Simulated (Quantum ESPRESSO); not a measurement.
```
CELL_PARAMETERS angstrom
      3.20027    -5.21327     0.00000
      3.20027     5.21327     0.00000
     -3.14198     0.00000     3.24745
ATOMIC_POSITIONS crystal
  Li 0.36135 0.63865 0.25000
  Li 0.63865 0.36135 0.75000
  Al 0.87650 0.12350 0.25000
  Al 0.12350 0.87650 0.75000
  H  0.62130 0.03606 0.82520
  H  0.37870 0.96394 0.17480
  H  0.96394 0.37870 0.67480
  H  0.03606 0.62130 0.32520
  H  0.79130 0.70132 0.68202
  H  0.20870 0.29868 0.31798
  H  0.29868 0.20870 0.81798
  H  0.70132 0.79130 0.18202
```
The cell comes from the Materials Project (a computed structure). It is LiAlH4 in C2/c; whether this form has been observed was not checked. Stability against distortions was not tested.

A lattice sum over point charges, one formal value an element (Li +1, Al +3, H -1), with no Sternheimer factor, costs far less than a self-consistent run. Taken along the main axis of each site's self-consistent tensor, it gives:

| site | V along that axis, point charges (a.u.) |
|---|---|
| Al (atoms 3, 4) | 0.025 |
| H1 (atoms 5, 6, 7, 8) | 0.167 |
| H2 (atoms 9, 10, 11, 12) | 0.163 |

**Question.** How do the values of PBE PAW (JTH datasets; density from pw.x of a modified build of Quantum ESPRESSO, gradients reconstructed from it by a script) compare?

**Answer.** 
| site | Vzz, PAW (a.u.) | PAW over point charges |
|---|---|---|
| Al | 0.170 | 6.8 |
| H1 | 0.087 | 0.5 |
| H2 | 0.085 | 0.5 |
  Cores are frozen. Against all-electron runs on small test molecules, this scheme's |Vzz| missed by −7 % on Al, −3 to +1 % on H.
